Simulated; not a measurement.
# Does relaxation matter for the field gradients of K₂PtC₆N₆?

Start: a structure deposited in the COD.

Space group P-31m (No. 162); a = 7.3928, c = 6.6613 Å, γ = 120.00°.

| site | Wyckoff | site symmetry | x | y | z |
| --- | --- | --- | --- | --- | --- |
| K | 2d | 3.2 | 0.3333 | 0.6667 | 0.5000 |
| Pt | 1a | -3.m | 0.0000 | 0.0000 | 0.0000 |
| C | 6k | ..m | 0.2222 | 0.2222 | 0.1748 |
| N | 6k | ..m | 0.3460 | 0.3460 | 0.2753 |

One atom of each set is listed.

Level of theory: DFT, PBE, plane waves and PAW, scalar-relativistic, 420 eV cutoff, Γ-centred 5×5×5 k-points, Fermi–Dirac smearing 0.05 eV.

The largest force at the start is 3.6 eV/Å. Relaxing the ions at fixed cell moves them by 0.039 Å at most (atom 11, N) and 0.025 Å rms. End positions:

K (0.3333, 0.6667, 0.5000)
Pt (0.0000, 0.0000, 0.0000)
C (0.2230, 0.2230, 0.1740)
N (0.3513, 0.3513, 0.2751)

| site | moved (Å) | first shell before | first shell after | V_zz before (10²¹ V/m²) | η before |
| --- | --- | --- | --- | --- | --- |
| K | 0.000 | 6 N at 2.84 Å | 6 N at 2.83 Å | 0.83 | 0.00 |
| Pt | 0.000 | 6 C at 2.01 Å | 6 C at 2.02 Å | -0.64 | 0.00 |
| C | 0.008 | 1 N at 1.13 Å, 1 Pt at 2.01 Å, angle 179° | 1 N at 1.16 Å, 1 Pt at 2.02 Å, angle 180° | -4.09 | 0.08 |
| N | 0.039 | 1 C at 1.13 Å | 1 C at 1.16 Å | -7.87 | 0.00 |

Problem. How do the gradients change?

Solution. 

```csv
site,V_zz after,η after,change of V_zz
K,0.75,0.00,-0.08
Pt,-0.48,0.00,+0.16
C,-3.97,0.08,+0.12
N,-7.23,0.00,+0.64
```

The largest change of V_zz is on N, from -7.87 to -7.23. In per cent, |V_zz| changes by -10 on K, -25 on Pt, -3 on C, -8 on N (all sites that start above 0.5). Forces this large mark an entry whose positions are poorly determined or wrongly transcribed.

Spin–orbit coupling is left out, which by the program's warning shifts gradients at and beside heavy atoms such as Pt by some per cent, and by up to a factor of two. The database entry as given showed forces above 3 eV/Å or a pressure above 30 GPa, though relaxing it moves no atom far.

Of two timed runs behind this (inputs of 15 atoms), the shorter took 41 s of wall time and the longer 1.7 min, on one thread of Arm Neoverse V1. Launch command: `dft run input.yaml --threads 1 --pin off --max-ram 3072MiB --backend cpu --events-out ev --progress --plain --runs-dir out`. The hosts were shared, so the times are rough. The program was a development build.
